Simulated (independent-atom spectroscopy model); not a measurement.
## Ion backscattering of Pr₂Ir₂O₇

Material: Pr₂Ir₂O₇, density 9.031 g/cm³ (from a DFT-relaxed cell). Simulated ion backscattering from a thin film (Rutherford cross sections with L'Ecuyer screening, mean atomic weights, no energy loss or resonances); ideal resolution, and atoms about as light as the ion give no peak.

Input settings:

```yaml
task: "rbs"
elements: ["Pr", "Ir", "O"]
counts: [2, 2, 7]
density: 9.031   # g/cm^3
ion: "Li"
ion_energy: 3.0   # MeV
scattering_angle: 170   # deg
```

Conditions: 3 MeV ⁷Li ions, scattering angle 170°.

```tsv
energy (keV)	assignment	relative intensity	kinematic factor	cross section (b/sr)
463	O	2.5	0.1544	0.0552
2462	Pr	58.9	0.8205	4.50
2595	Ir	100.0	0.8651	7.65
```
